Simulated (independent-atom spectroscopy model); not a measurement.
X-ray reflectivity of IrO₂ / Ta / TaN / SiO₂

Calculated: specular X-ray reflectivity by Parratt recursion with Névot-Croce roughness and Henke factors; no beam divergence or background; θ is the grazing angle of incidence, not 2θ. Photon energy 8047.8 eV; layers from the top.

```csv
layer,density (g/cm³),thickness (nm),roughness of its top (nm)
IrO₂,10.13,10.5,0.37
Ta,15.28,3.48,0.54
TaN,13.11,37,0.71
SiO₂,2.2,substrate,0.46
```

```csv
θ (°),log₁₀ R
0.07,-0.01
0.09,-0.02
0.11,-0.02
0.13,-0.02
0.15,-0.03
0.17,-0.03
0.19,-0.04
0.21,-0.04
0.23,-0.05
0.25,-0.05
0.27,-0.06
0.29,-0.07
0.31,-0.08
0.33,-0.09
0.35,-0.10
0.37,-0.12
0.39,-0.15
0.41,-0.21
0.43,-0.31
0.45,-0.58
0.47,-1.32
0.49,-2.06
0.51,-1.63
0.53,-1.24
0.55,-1.15
0.57,-1.30
0.59,-1.09
0.61,-1.22
0.63,-1.54
0.65,-1.39
0.67,-1.51
0.69,-2.17
0.71,-2.19
0.73,-2.11
0.75,-3.08
0.77,-2.68
0.79,-2.26
0.81,-2.72
0.83,-2.56
0.85,-2.02
0.87,-2.01
0.89,-2.41
0.91,-2.38
0.93,-2.06
0.95,-2.13
0.97,-2.63
0.99,-2.79
1.01,-2.43
1.03,-2.53
1.05,-3.33
1.07,-3.40
1.09,-2.84
1.11,-3.06
1.13,-4.76
1.15,-3.13
1.17,-2.82
1.19,-3.10
1.21,-3.82
1.23,-3.04
1.25,-2.79
```

The reflectivity stays below one half from 0.43° on. Away from its ends the grid shows 11 minima deeper than 0.02 in log₁₀ R, and log₁₀ R is -2.8 at 1.25°.
